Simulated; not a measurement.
# Calculated with an electronic-structure code: SrBiIO₂, vacancy hop by nudged elastic band

input.yaml:

```yaml
crystal:
  lattice:
    - [11.668198, 4.3e-07, 0.0]
    - [2.91704975, -6.72317789, 0.0]
    - [0.0, 0.0, -5.698984]
  atoms:
    - { symbol: I, position: [0.37141949, 0.50617056, 0.74714556] }
    - { symbol: I, position: [0.12786863, 0.4869134, 0.24711861] }
    - { symbol: O, position: [0.12364625, -0.00027096, 0.00586279] }
    - { symbol: O, position: [0.37582901, 0.00097772, 0.50025941] }
    - { symbol: O, position: [0.37624886, 0.00673396, 0.00125517] }
    - { symbol: O, position: [0.1243107, 0.0005663, 0.50377542] }
    - { symbol: Sr, position: [0.20055388, 0.19193904, 0.75345373] }
    - { symbol: Sr, position: [0.298473, 0.81116275, 0.24236086] }
    - { symbol: Bi, position: [0.03889075, 0.85121292, 0.75459268] }
    - { symbol: Bi, position: [0.46150345, 0.14595356, 0.2503256] }
    - { symbol: I, position: [0.87491792, 0.51144688, 0.75281535] }
    - { symbol: O, position: [0.62148652, 0.00216815, 0.00441806] }
    - { symbol: O, position: [0.87699846, 0.00095695, 0.49918943] }
    - { symbol: O, position: [0.8827137, -0.00421674, -0.00420268] }
    - { symbol: O, position: [0.62433532, -0.00444537, 0.50115715] }
    - { symbol: Sr, position: [0.70418954, 0.1888712, 0.74568854] }
    - { symbol: Sr, position: [0.79727398, 0.80983641, 0.2534379] }
    - { symbol: Bi, position: [0.53650422, 0.85299234, 0.75205313] }
    - { symbol: Bi, position: [0.96225449, 0.14645185, 0.24850765] }
kpoints:
  mp_grid: { grid: [2, 2, 3] }
magnetization:
  spin_polarized: false
scf:
  occupations: { method: fermi_dirac, width: 0.1 }
hamiltonian:
  pseudopotentials: { kind: paw }
  xc: pbe
basis:
  ecutwfc: 420
neb:
  images: 5
  relax_end_points: true
  climbing: true
  f_tol: 0.05
  max_iterations: 40
  order_check: false
  final_atoms:
    - { symbol: I, position: [0.62706564, 0.49305514, 0.25160795] }
    - { symbol: I, position: [0.12786863, 0.4869134, 0.24711861] }
    - { symbol: O, position: [0.12364625, -0.00027096, 0.00586279] }
    - { symbol: O, position: [0.37582901, 0.00097772, 0.50025941] }
    - { symbol: O, position: [0.37624886, 0.00673396, 0.00125517] }
    - { symbol: O, position: [0.1243107, 0.0005663, 0.50377542] }
    - { symbol: Sr, position: [0.20055388, 0.19193904, 0.75345373] }
    - { symbol: Sr, position: [0.298473, 0.81116275, 0.24236086] }
    - { symbol: Bi, position: [0.03889075, 0.85121292, 0.75459268] }
    - { symbol: Bi, position: [0.46150345, 0.14595356, 0.2503256] }
    - { symbol: I, position: [0.87491792, 0.51144688, 0.75281535] }
    - { symbol: O, position: [0.62148652, 0.00216815, 0.00441806] }
    - { symbol: O, position: [0.87699846, 0.00095695, 0.49918943] }
    - { symbol: O, position: [0.8827137, -0.00421674, -0.00420268] }
    - { symbol: O, position: [0.62433532, -0.00444537, 0.50115715] }
    - { symbol: Sr, position: [0.70418954, 0.1888712, 0.74568854] }
    - { symbol: Sr, position: [0.79727398, 0.80983641, 0.2534379] }
    - { symbol: Bi, position: [0.53650422, 0.85299234, 0.75205313] }
    - { symbol: Bi, position: [0.96225449, 0.14645185, 0.24850765] }
```

The command:

```bash
dft run input.yaml --threads 4 --pin off --max-ram 8192MiB --backend cpu --events-out ev --progress --plain --runs-dir out
```

Origin of the cell: a database entry, scaled a little.

The cell is 2×1×1 cells of SrBiIO2 with one I taken out; atom 1 (I) hops into the empty site, 4.08 Å away before the end points are relaxed. All atoms were shaken by about 0.02 Å first.

Output (shortened):

```
Warning: neb: disabling space-group detection — the band's intermediate images generally break the endpoint symmetry, so no spatial operation reduces the k-mesh or symmetrises the density, ex […]
Pseudopotentials: kind: paw
Pseudopotential: I, paw, valence charge 17, recommended cutoff 420 eV (normal), I.paw
Pseudopotential: O, paw, valence charge 6, recommended cutoff 420 eV (normal), O.paw
Pseudopotential: Sr, paw, valence charge 10, recommended cutoff 420 eV (normal), Sr.paw
Pseudopotential: Bi, paw, valence charge 15, recommended cutoff 420 eV (normal), Bi.paw
Functional definition: PBE
  exchange = pbe_x(kappa = kappa, mu = beta*pi^2/3)
  correlation = pbe_c(beta = beta)
parallel-image band execution: 4 concurrent image workers
NEB image 0
Crystal: 19 atoms, lattice volume = 447.070 Å³
[… 12 lines left out …]
Initial density: superposition of atomic densities (neutral atoms: chi_scale 0, normalization atom), corrected by the library's trained network
Functional: x = pbe(κ = 0.804, μ = 0.219515), c = pbe(β = 0.066725)
SCF iter   1: F=—  HF=-90854.621313 eV  Δρ=3.32e-3  dr2=3.46e-1  defer=1
SCF iter   2: F=—  HF=-90854.554290 eV  Δρ=3.02e-3  dr2=8.90e-2  defer=22
SCF iter   3: F=—  HF=-90854.582645 eV  Δρ=4.27e-3  dr2=1.28e-1  defer=22
[… 8 lines left out …]
SCF iter  12: F=—  HF=-90854.580342 eV  Δρ=8.99e-6  dr2=5.56e-7  defer=22
SCF iter  13: F=—  HF=-90854.580342 eV  Δρ=5.07e-6  dr2=1.80e-7  defer=22
SCF iter  14: F=-90854.580342 eV  HF=-90854.580342 eV  Δρ=2.35e-6  dr2=4.02e-8
NEB iter   1: max|band force component| = 1.215e0 eV/Å  barrier→ = 1.5367 eV  barrier← = 1.5367 eV  Δτ_max = 0.2000 Å  (94 SCF iters)
NEB iter   2: max|band force component| = 1.212e0 eV/Å  barrier→ = 1.4601 eV  barrier← = 1.4601 eV  Δτ_max = 0.1121 Å  (54 SCF iters)
NEB iter   3: max|band force component| = 1.582e-1 eV/Å  barrier→ = 1.1752 eV  barrier← = 1.1752 eV  CI = image 3  Δτ_max = 0.0172 Å  (49 SCF iters)
NEB iter   4: max|band force component| = 1.314e-1 eV/Å  barrier→ = 1.1612 eV  barrier← = 1.1612 eV  CI = image 3  Δτ_max = 0.0489 Å  (42 SCF iters)
NEB iter   5: max|band force component| = 6.579e-2 eV/Å  barrier→ = 1.1470 eV  barrier← = 1.1470 eV  CI = image 3  Δτ_max = 0.0124 Å  (45 SCF iters)
NEB iter   6: max|band force component| = 3.314e-2 eV/Å  barrier→ = 1.1452 eV  barrier← = 1.1453 eV  CI = image 3  Δτ_max = 0.0000 Å  (39 SCF iters)
--- NEB band (7 images, 6 band iterations, 323 SCF iterations, 123 more in tests of the images' electronic states and relaxations of end points) ---
  forward barrier  = 1.145221 eV
  backward barrier = 1.145251 eV
  lagrangian_above_aufbau_ev (what the smearing adds, to first order; not taken off the barriers): saddle image -0.067310 eV, end points -0.093426 and -0.093370 eV
  climbing image's point = of an order that was not read
  energies are F+E_penalty+E_count in eV, relative to image 0
  image     s (Å)  Δ vs image 0  max|band force component| (eV/Å)
      0    0.0000      0.000000                                 —
      1    0.6730      0.258011                          1.974e-2
      2    1.3459      0.836577                          3.286e-2
  *   3    2.0187      1.145221                          2.683e-2
      4    2.6906      0.837276                          3.314e-2
      5    3.3626      0.259290                          1.947e-2
      6    4.0348     -0.000030                                 —
```

The converged band:

```csv
image,path over all atoms (Å),ΔF (eV),I x,y,z (Å)
0,0.00,0.000,5.95,-3.39,-4.28
1,0.67,0.258,6.38,-3.38,-3.85
2,1.35,0.837,6.83,-3.36,-3.35
3,2.02,1.145,7.30,-3.36,-2.85
4,2.69,0.837,7.76,-3.36,-2.35
5,3.36,0.259,8.22,-3.35,-1.86
6,4.03,0.000,8.64,-3.33,-1.43
```

Highest image (3), forces in eV/Å:

```xyz
19
Lattice="11.668 0.000 0.000 2.917 -6.723 0.000 0.000 0.000 -5.699" Properties=species:S:1:pos:R:3:forces:R:3 pbc="T T T" image=3
I     7.297   -3.361   -2.853    0.000   -0.002    0.000
I     3.089   -3.328   -1.404   -0.002   -0.002   -0.002
O     1.332   -0.146    0.054   -0.006    0.005    0.016
O     4.467   -0.081   -2.871   -0.017    0.017    0.000
O     4.421   -0.059    0.048    0.003   -0.012    0.020
O     1.345   -0.089   -2.836   -0.005   -0.001   -0.016
Sr    2.887   -1.371   -4.236   -0.003   -0.001   -0.008
Sr    5.751   -5.659   -1.369    0.013    0.005   -0.015
Bi    3.042   -5.645   -4.275    0.019   -0.007    0.004
Bi    5.849   -0.995   -1.401    0.006    0.017   -0.026
I    11.505   -3.394   -4.302    0.002    0.001    0.002
O     7.256    0.060   -0.055   -0.004    0.012   -0.020
O    10.331    0.090   -2.870    0.005    0.001    0.016
O    10.345    0.146   -0.060    0.006   -0.005   -0.016
O     7.209    0.082   -2.835    0.016   -0.016    0.000
Sr    8.843   -1.064   -4.337   -0.013   -0.003    0.014
Sr   11.707   -5.351   -1.470    0.003    0.001    0.008
Bi    8.745   -5.728   -4.305   -0.006   -0.018    0.027
Bi   11.552   -1.077   -1.431   -0.019    0.008   -0.004
```

Barrier of this path: 1.15 eV forwards, 1.15 eV backwards, after 6 band iterations.

Caveats: no moments, though an odd count or open d shells may carry them; no spin-orbit coupling, though heavy elements are present; the k mesh is coarse if the cell is a metal; a small cell with a neutral vacancy and no spin, whose shape can make like sites unlike; the cell is held at a rescaled volume, and strain moves barriers; the hop was drawn among near neighbours and need not be the easiest path; few images and a loose tolerance, and neither the top nor the ends were tested for their order.

It ran for 11 min on 4 threads of Arm Neoverse V2, on a shared host, peak memory 2.9 GiB, from the program's own first density.
